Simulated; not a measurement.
## From formation energies to a reaction energy: WCl

Theory: DFT PBE, scalar-relativistic, plane waves, PAW. All cells share a 420 eV cutoff and Γ-centred k meshes spaced about 0.3 Å⁻¹ or finer (0.25 for metals, 2π included). No spin polarisation.

Energies over the elements count from the elements' standard structures at the same level (Cl₂ as a molecule), with no fitted energy shifts.

All energies are static (0 K, no zero-point motion). Weakly bound directions are ill-defined at this level, which has no dispersion term (WCl C2/m, WCl2 Cmce). These runs have no spin–orbit coupling, which can matter for W.

A trial structure of WCl (reached from: a relaxed cell, shaken at random and relaxed again; relaxed: space group C2/m (No. 12), a = 5.501 Å, b = 3.176 Å, c = 9.615 Å, β = 90.6°) has a formation energy of -0.270 eV/atom. At its composition the lowest mixture among the elements and 4 reference phases computed alike (others may be missing) consists of these:

| phase | source | ΔE_f (eV/atom) |
| --- | --- | --- |
| W (solid) | element | 0.000 |
| WCl2 (Cmce) | Materials Project | -0.778 |

Task: Write the balanced decomposition and find its energy per atom, per formula unit and per mole of formula units.

Result: Balancing W and Cl gives 2 WCl → W + WCl2. The left side holds 4 atoms, and the products take 1/4 (W) and 3/4 (WCl2) of them. The mixture therefore lies at 1/4 × (0.000) + 3/4 × (-0.778) = -0.584 eV/atom. The reaction energy is -0.584 − (-0.270) = -0.314 eV/atom. Times 2 atoms that is -0.628 eV per WCl, and times 96.485 it is -61 kJ per mole of WCl. Decomposition is downhill, so the trial structure is unstable against this mixture.
